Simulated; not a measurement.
Input file for the unnamed code:

Unnamed-code input:
```yaml
crystal:
  lattice:
    - [4.5220165743, 0.0, 0.0]
    - [-2.2610082872, 3.9161812297, 0.0]
    - [0.0, 0.0, 4.7669092114]
  atoms:
    - { symbol: H, position: [0.3333333333, 0.6666666667, 0.1029440551] }
    - { symbol: H, position: [0.6666666667, 0.3333333333, 0.8970559449] }
    - { symbol: Al, position: [0.3333333333, 0.6666666667, 0.4592388334] }
    - { symbol: Al, position: [0.6666666667, 0.3333333333, 0.5407611666] }
    - { symbol: Sr, position: [0.0, 0.0, 0.0] }
kpoints:
  mp_grid: { grid: [11, 11, 9] }
  band_path:
    path:
      - [[0.0, 0.0, 0.0], [0.5, 0.0, 0.0], [0.3333333333, 0.3333333333, 0.0], [0.0, 0.0, 0.0], [0.0, 0.0, 0.5], [0.5, 0.0, 0.5], [0.3333333333, 0.3333333333, 0.5], [0.0, 0.0, 0.5]]  # Γ-M-K-Γ-A-L-H-A
      - [[0.5, 0.0, 0.5], [0.5, 0.0, 0.0]]  # L-M
      - [[0.3333333333, 0.3333333333, 0.5], [0.3333333333, 0.3333333333, 0.0]]  # H-K
    npoints: 12
hamiltonian:
  xc: r2scan
  pseudopotentials: { kind: paw }
scf:
  n_extra_bands: 10
  convergence: { dr2_threshold: 0.0000000001 }
  occupations: { method: gaussian, width: 0.05 }
checkpoint: { write: metal.run }
output:
  forces: true
  stress: true
  eigenvalues: true
  cutoff_correction: 700 eV
  dos:
    e_range: [-15.0, 12.0]
    de: 0.05
    nscf_kmesh: { grid: [16, 16, 13] }
    projected: { site_lists: { cell: [Al, H, Sr] } }
```

Output (shortened):

```
Pseudopotentials: kind: paw
Pseudopotential: H, paw, valence charge 1
Pseudopotential: Al, paw, valence charge 3
Pseudopotential: Sr, paw, valence charge 10
Functional definition: r2SCAN
Crystal: 5 atoms, lattice volume = 84.417 Å³
Basis set: ecut = 500 eV, 2135 PW (Γ), exchange–correlation on 144×144×144 points (64 copies of the dense FFT grid, shifted against one another)
Bands: 19, of which v1, the nominal top of the filled ones, is band 9 counted from 1 (8 counted from 0)
Symmetry: 12 space group operations
Space group: P-3m1 (ITA 164), of the structure as read, at distance tolerance 4.4e-5 Å
k-points: 120 of 1089
PAW frozen core: Al, regenerated for the run's functional
PAW frozen core: Sr, regenerated for the run's functional
Initial wavefunctions: pseudopotential atomic-orbital guess
Eigensolver: davidson
Functional: x = r2scan, c = r2scan; τ floored in thin density (d = 2e-4 eV/Å³)
SCF iter   1: F=—  HF=-4669.648746 eV  |F-HF|=—  |Δ(HF+E_count)|=         —  Δρ=3.45e-3  dr2=1.52e-2  dr2_τ=1.80e-2  ethr=1.77e-3  ⟨swp⟩=7.3  Hψ=16640  notcnv=0  defer=81
all-band conjugate gradients solve this SCF's bands
preconditioner: auto → Kerker (q_TF=auto, 2.109 Å⁻¹)
SCF iter   2: F=—  HF=-4669.696194 eV  |F-HF|=—  |Δ(HF+E_count)|=   4.74e-2  Δρ=2.59e-3  dr2=8.68e-3  dr2_τ=1.25e-4  ethr=8.45e-5  ⟨swp⟩=2.3  Hψ=5172  notcnv=0  defer=285
SCF iter   3: F=—  HF=-4669.695137 eV  |F-HF|=—  |Δ(HF+E_count)|=   1.06e-3  Δρ=6.49e-4  dr2=7.68e-4  dr2_τ=8.05e-5  ethr=4.82e-5  ⟨swp⟩=3.0  Hψ=3835  notcnv=0  defer=285
SCF iter   4: F=—  HF=-4669.695191 eV  |F-HF|=—  |Δ(HF+E_count)|=   5.33e-5  Δρ=3.71e-4  dr2=2.09e-4  dr2_τ=1.73e-6  ethr=4.26e-6  ⟨swp⟩=2.2  Hψ=2830  notcnv=0  defer=285
SCF iter   5: F=—  HF=-4669.695178 eV  |F-HF|=—  |Δ(HF+E_count)|=   1.30e-5  Δρ=8.15e-5  dr2=9.57e-6  dr2_τ=1.55e-7  ethr=1.16e-6  ⟨swp⟩=2.2  Hψ=2510  notcnv=0  defer=285
SCF iter   6: F=—  HF=-4669.695180 eV  |F-HF|=—  |Δ(HF+E_count)|=   2.04e-6  Δρ=2.51e-5  dr2=9.99e-7  dr2_τ=2.35e-8  ethr=5.32e-8  ⟨swp⟩=2.3  Hψ=2908  notcnv=0  defer=285
SCF iter   7: F=—  HF=-4669.695180 eV  |F-HF|=—  |Δ(HF+E_count)|=   4.73e-7  Δρ=5.77e-6  dr2=4.33e-8  dr2_τ=9.49e-10  ethr=5.55e-9  ⟨swp⟩=2.5  Hψ=2787  notcnv=0  defer=285
SCF iter   8: F=—  HF=-4669.695180 eV  |F-HF|=—  |Δ(HF+E_count)|=   9.06e-9  Δρ=2.64e-6  dr2=5.13e-9  dr2_τ=5.91e-10  ethr=2.41e-10  ⟨swp⟩=2.1  Hψ=2806  notcnv=0  defer=285
SCF iter  10: F=-4669.695180 eV  HF=-4669.695180 eV  |F-HF|=9.09e-13  |Δ(HF+E_count)|=  1.48e-10  Δρ=6.33e-8  dr2=4.26e-12  dr2_τ=6.98e-13  ethr=1.00e-12  ⟨swp⟩=11.4  Hψ=11402  notcnv=0
SCF 1 converged in 10 iterations: F = -4669.695180 eV  dr2 = 4.26e-12
NSCF: frozen V_eff on 111 k-points
NSCF: frozen V_eff on 336 k-points
SCF converged after 10 iterations
Free energy (F): -4669.695180 eV
Harris-Foulkes:  -4669.695180 eV  (|F-HF|=9.09e-13)
Internal energy: -4669.694839 eV  (E = F + TS)
E sigma→0 (E₀):  -4669.695010 eV
Entropy (-TS):   -0.000341 eV (-0.068 meV/atom)
Estimated correction to a cutoff of 700 eV: -0.002722 eV
Fermi energy:    6.415509 eV
--- Per-component energies (eV) ---
  E_band       = -113.737622
  E_kinetic    = 317.097597
  E_local      = -733.279242  (includes V_loc(G=0)·N_el)
  E_nonlocal   = 224.128179
  E_hartree    = 189.515984
  E_xc         = -254.243540
  E_vxc        = -263.148979  (∫ρ·V_xc dr)
  E_paw        = -3663.392403  (= ΣΔE_a)
  E_vpaw       = -50.157110  (= ΣTr[D̂ρ^β])
  E_aug_tail   = -0.000853  (compensation charges beyond the density's cutoff)
  E_vtau       = 12.590856  (kinetic-family band-sum trace: ∫τ·v_τ [+ j·A + Jᵃ·Aᵃ] dr)
  E_ewald      = -749.254308
  E_core_change = -0.266253  (= ΣΔE_core)
  E_smearing   = -0.000341  (= −TS)
  E_closure    =  0.000000  (closes the sum)
  Σ components = -4669.695180   (vs F -4669.695180, Δ=0.00e0)
  [band-id]    e_kinetic+e_local+e_nonlocal+2·e_hartree+e_vxc+e_vpaw+e_augmentation_tail+e_vtau = -113.737584   (vs E_band -113.737622, Δ=3.76e-5)
--- Forces (eV/Å), atoms counted from 1 ---
  atom   1  H      0.00000000     0.00000000     0.00131798
  atom   2  H      0.00000000     0.00000000    -0.00131798
  atom   3  Al     0.00000000     0.00000000    -0.00160364
  atom   4  Al     0.00000000     0.00000000     0.00160364
  atom   5  Sr     0.00000000     0.00000000     0.00000000
  max |Σ_I F_I| component: 4.92e-18 eV/Å
--- Stress (GPa, compression-positive) ---
        0.001137       0.000000       0.000000
        0.000000       0.001137       0.000000
        0.000000       0.000000      -0.008394
  P = ⅓ Tr σ = -0.0020 GPa (-0.020 kbar)
  The stress holds the Pulay correction. Without it, at fixed plane waves, as pw.x and ABINIT print it: P = -0.0207 GPa
  The stress includes an estimate of the error left by incomplete SCF convergence (largest component  0.0000 GPa …
--- Band table (eV; the first three rows and the last of 120) ---
  k-point 0: bands = ["-30.8165", "-12.2295", "-12.1743", "-12.1743", "-2.8089", "1.6904", "2.7837", "5.8752", "5.8752", "6.8740", "9.2562", "9.2562", "10.4999", "10.4999", "10.7294", "11.0943", "11.0943", "12.1662", "12.9203"]
  k-point 1: bands = ["-30.8164", "-12.2361", "-12.1738", "-12.1738", "-2.7239", "1.3560", "2.9735", "5.9410", "5.9410", "7.0507", "8.8993", "8.8993", "10.5599", "10.6206", "10.6206", "11.0510", "11.0510", "11.9938", "13.6371"]
  k-point 2: bands = ["-30.8160", "-12.2527", "-12.1725", "-12.1725", "-2.4747", "0.6880", "3.2629", "6.1320", "6.1320", "7.4992", "8.3834", "8.3834", "9.8254", "9.8254", "10.0664", "12.0166", "12.0166", "12.4783", "14.7191"]
  k-point 119: bands = ["-30.8092", "-12.2718", "-12.2497", "-12.2442", "-0.2179", "0.0518", "2.3059", "2.4333", "4.0264", "8.3064", "10.2852", "11.0880", "11.1672", "11.3554", "11.5483", "12.1717", "12.2292", "12.5920", "14.5443"]
  band table: 19 of 19 bands, residual norms ≤ 1.0e-3 eV
```

Cost: very roughly 80 core-seconds on shared cores.

The workflow started from an entry of the Crystallography Open Database (COD). Whether it is the stable phase at ambient conditions was not checked. The cell was relaxed with r²SCAN under the symmetry of its start; whether a distortion lowers the energy is not shown. Scalar-relativistic: spin–orbit coupling is off unless named, which matters more the heavier the elements.

Potentials: the later of the program's two PAW sets.

The unnamed code is a plane-wave DFT program.
